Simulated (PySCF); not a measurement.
H3Si2 (SMILES [Si][SiH3], multiplicity 2): values from several kinds of calculation

| quantity | value | level | conditions |
|---|---|---|---|
| dipole moment | 0.25 D | PBE/def2-TZVPD, PySCF | [1] |
| dipole moment | 0.21 D | r2SCAN/def2-TZVPD, PySCF | [1] |
| dipole moment | 0.28 D | ωB97X/def2-TZVPD, PySCF | [1] |
| mean static polarisability | 72.5 bohr³ | PBE/def2-TZVPD, PySCF | [1] |
| mean static polarisability | 70.6 bohr³ | r2SCAN/def2-TZVPD, PySCF | [1] |
| mean static polarisability | 68.5 bohr³ | ωB97X/def2-TZVPD, PySCF | [1] |

[1] gas phase, geometry B3LYP-D3(BJ)/def2-TZVP.

Each value carries the errors of the level beside it; levels differ from row to row.
